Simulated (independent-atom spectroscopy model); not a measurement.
Calculated: angle-resolved photoelectron peak ratio of a uniform film on a substrate, with effective attenuation lengths from TPP-2M inelastic mean free paths (nominal band gaps) corrected for elastic scattering by the single-scattering albedo, Dirac-Hartree-Slater cross sections, magic-angle geometry in the dipole approximation. Angles are from the surface normal. Film SnO₂ (6.34 g/cm³) on SiC (3.21 g/cm³), photon energy 5414.7 eV, peaks Sn 2p3/2 (film) and Si 1s (substrate).

Attenuation lengths: 2.13 nm for the film peak in the film, 4.58 nm for the substrate peak in the film and 5.94 nm in the substrate.

Problem. The model is R = R∞·[1 − exp(−d/(L_f cos θ))]/exp(−d/(L_s cos θ)), with L_f and L_s the lengths of the film and substrate peaks in the film, and R∞ = 1.255 the ratio of the two bulk signals. How thick is the film?

| emission angle (°) | film/substrate ratio |
| --- | --- |
| 0 | 21.4 |
| 10 | 22.4 |
| 20 | 25.7 |
| 30 | 33.3 |
| 40 | 51.1 |
| 45 | 69.6 |
| 50 | 104 |
| 55 | 177 |

Solution. d = 13 nm. At normal emission 1 − exp(−d/L_f) = 0.998 and exp(−d/L_s) = 0.0585, which gives R ≈ 21.4.
